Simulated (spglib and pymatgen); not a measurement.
Simulated powder pattern, Fe Kα, λ = 1.93735 Å (kinematic, ideal powder, no thermal factors, no anomalous dispersion; the 14 strongest lines at most, above 1 %, up to 2θ = 90°):

| 2θ (°) | I/Imax (%) |
|---|---|
| 32.05 | 36 |
| 39.67 | 100 |
| 46.49 | 8.7 |
| 47.49 | 9.5 |
| 53.30 | 9.3 |
| 54.20 | 18 |
| 57.58 | 8.3 |
| 69.22 | 14 |
| 71.02 | 20 |
| 71.80 | 28 |
| 81.56 | 14 |
| 86.97 | 13 |
| 87.52 | 12 |
| 87.53 | 12 |

Task: Pick the candidate that matches the pattern.
A. TiO2, P4₂/mnm (No. 136), a = b = 4.5998 Å, c = 2.9592 Å, α = β = γ = 90.00°
B. TiO2, I4₁/amd, origin choice 1 (No. 141), a = b = 3.7825 Å, c = 9.6150 Å, α = β = γ = 90.00°
C. TiO2, Pbcn (No. 60), a = 4.5454 Å, b = 5.5196 Å, c = 4.9092 Å, α = β = γ = 90.00°
D. TiO2, P2₁/c (No. 14), a = 4.8127 Å, b = 4.8719 Å, c = 5.0410 Å, α = γ = 90.00°, β = 99.86°

Result: C, TiO2, Pbcn (No. 60), a = 4.5454 Å, b = 5.5196 Å, c = 4.9092 Å, α = β = γ = 90.00°

Other candidates: TiO2, DFT-relaxed, Materials Project mp-2657; TiO2, DFT-relaxed, Materials Project mp-390; TiO2, DFT-relaxed, Materials Project mp-430.

Coordinates from mp-1439 of the Materials Project (computed, not measured). By spglib and pymatgen, symprec 0.01 Å.
